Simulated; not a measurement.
Problem. CoPdO2 in space group R-3m (No. 166; Pd on 3a, Co on 3b, O on 6c) is relaxed with r²SCAN in a plane-wave PAW code. What lattice parameters of the conventional cell result?

Solution. a = 2.826 Å, c = 17.754 Å.

Problem. Give the free coordinates with the occupied sites.

Solution. In one choice of origin and axes:

| atom | site | symmetry | x | y | z |
|---|---|---|---|---|---|
| Pd | 3a | -3m | 0.0000 | 0.0000 | 0.0000 |
| Co | 3b | -3m | 0.0000 | 0.0000 | 0.5000 |
| O | 6c | 3m | 0.0000 | 0.0000 | 0.1126 |

Problem. Is it a metal or does it have a gap at this level?

Solution. No gap at this level.

Symmetry was held in the r²SCAN relaxation. The workflow began spin-polarised and lost its moments. No Hubbard U is applied. The compound may be a true metal, but semilocal functionals without U, or a wrong spin order, can also close a gap. Scalar-relativistic: spin–orbit coupling is off unless named, which matters more the heavier the elements.

Potentials: the later of the program's two PAW sets.
